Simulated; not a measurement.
**Energy ranking of Tb2PbF structures**

The calculation used DFT PBE, scalar-relativistic, plane waves, PAW, and for the lanthanide a 4f-in-core norm-conserving potential. Settings: cutoff 690 eV, Γ-centred meshes spaced at most about 0.3 Å⁻¹, and about 0.25 Å⁻¹ or finer for metals (2π included), Gaussian smearing. No spin polarisation.

Energies over the elements count from the elements' standard structures at the same level (F₂ as a molecule), with no fitted energy shifts.

These are static total energies at zero pressure. Only the structures computed here compete, so a lower one can exist. These runs have no spin–orbit coupling, which can matter for Pb. In P4/mmm at 24.6 Å³/atom, I4/mmm, P4/mmm at 29.2 Å³/atom, P6/mmm at 33.4 Å³/atom, P6/mmm at 30.3 Å³/atom an odd number of valence electrons (the lanthanide is held trivalent, its 4f shell in the core) allows no gap without spin; another valence of the lanthanide, a larger cell or a magnetic state could open one.

Invented guesses were relaxed alike, and ends that match in structure were merged. ΔE counts from the first row. Coordination counts Pb or Tb atoms around F (for each partner element, those within 1.25 times its shortest distance or 1.15 times the sum of covalent radii, where it is the nearest in units of that sum or under 1.3; the shortest distance is added where it exceeds 1.18 times the sum of covalent radii). The ends were matched against large subsets of the Crystallography Open Database and the Materials Project, so a missing match doesn't prove that a structure is unreported.

```csv
#,reached from,type and space group,atoms,Å³/atom,coordination,ΔE (meV/atom),gap on mesh (eV),in databases
1,ZrAl2Zn type (P4/mmm),P4/mmm (No. 123),4,24.6,F 8 from 3.2 Å,0,0.00,no match
2,random cell,I4/mmm (No. 139),4,29.2,F 4,186,0.00,no match
3,random cell,P4/mmm (No. 123),4,29.2,F 2 from 3.0 Å,717,0.00,no match
4,random cell,P6/mmm (No. 191),4,33.4,F 2,777,0.00,no match
5,random cell,P6/mmm (No. 191),4,30.3,F 8,846,0.00,no match
```

The lowest: Space group P4/mmm (No. 123), tetragonal, a = 5.364 Å, c = 3.417 Å. Around Tb lie 4 F at 3.18 Å, 4 Pb at 3.18 Å, 2 Tb at 3.42 Å and 4 Tb at 3.79 Å; around Pb lie 8 Tb at 3.18 Å, 2 Pb at 3.42 Å and 4 F at 3.79 Å; F is surrounded by 8 Tb at 3.18 Å, 2 F at 3.42 Å and 4 Pb at 3.79 Å. Its energy over the elements is −0.99 eV/atom. It lies below the elements, which doesn't yet make it stable against other compounds or structures. An observed structure of this formula, if there is one, may be missing.

```cif
data_structure
_symmetry_space_group_name_H-M 'P4/mmm'
_symmetry_Int_Tables_number 123
_cell_length_a 5.3640
_cell_length_b 5.3640
_cell_length_c 3.4169
_cell_angle_alpha 90.000
_cell_angle_beta 90.000
_cell_angle_gamma 90.000
_cell_volume 98.31
loop_
_atom_site_label
_atom_site_type_symbol
_atom_site_symmetry_multiplicity
_atom_site_Wyckoff_symbol
_atom_site_fract_x
_atom_site_fract_y
_atom_site_fract_z
_atom_site_occupancy
Tb1 Tb 2 e 0.00000 0.50000 0.50000 1
Pb1 Pb 1 c 0.50000 0.50000 0.00000 1
F1 F 1 a 0.00000 0.00000 0.00000 1
```

The second: Space group I4/mmm (No. 139), tetragonal, a = 5.815 Å, c = 6.898 Å. Tb is surrounded by 2 F at 2.91 Å, 2 Pb at 2.91 Å, 2 Tb at 3.45 Å and 4 Tb at 4.11 Å; Pb is surrounded by 4 Tb at 2.91 Å and 2 F at 3.45 Å; F is surrounded by 4 Tb at 2.91 Å and 2 Pb at 3.45 Å. Counting Pb or Tb atoms around F, the first has F 8 from 3.2 Å and the second has F 4. Cells relaxed within their symmetry can be saddle points. Some candidate types were left out of the draw beforehand, so a known form may be missing.

The lanthanide is trivalent by construction, without f bands, f moments or other valences. The reference runs of the other elements, and any phases without the lanthanide, used 420 eV, which shifts energies against them by under 10 meV/atom. The lanthanide's reference is the lowest of its hcp, dhcp and fcc cells.
